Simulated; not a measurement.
SiBCN in space group R3m (No. 160; B on 3a, N on 3a, Si on 3a, C on 3a), DFT-PBEsol with PAW potentials, all energies at zero smearing, with the estimated change up to a 700 eV cutoff added, with one set of potentials and settings (totals compare only within such a set). Cell of 4 atoms (1 B, 1 N, 1 Si, 1 C): -1401.136 eV.

| element | reference phase | E (eV/atom) |
|---|---|---|
| B | R-3m, 12 atoms in the cell | -152.6704 |
| N | Pa-3, 8 atoms in the cell | -378.4910 |
| Si | Fd-3m, 2 atoms in the cell | -621.4938 |
| C | P6_3/mmc, 4 atoms in the cell | -246.6953 |

Formation energy per atom, worked out: (-1401.136 − 1×(-152.6704) − 1×(-378.4910) − 1×(-621.4938) − 1×(-246.6953))/4 = -0.446 eV/atom (-43 kJ per mol of atoms), at 0 K, without zero-point energy or fitted corrections.

The start of the workflow was typed in or built on a structure type; neither database checked (COD, Materials Project) lists it. Whether it is the stable phase at ambient conditions was not checked. The PBEsol relaxation kept the symmetry of its start; of distortions, only those at the zone centre were tested. The volume moved by -19 % from the start of the relaxation. The references are the lowest solids computed at this level, not always the standard phases (solids in place of the gases).

Potentials: the earlier of the program's two PAW sets. The files were generated under PBE; for other functionals the program regenerates the frozen cores, and for LDA and PBEsol the local potential too.
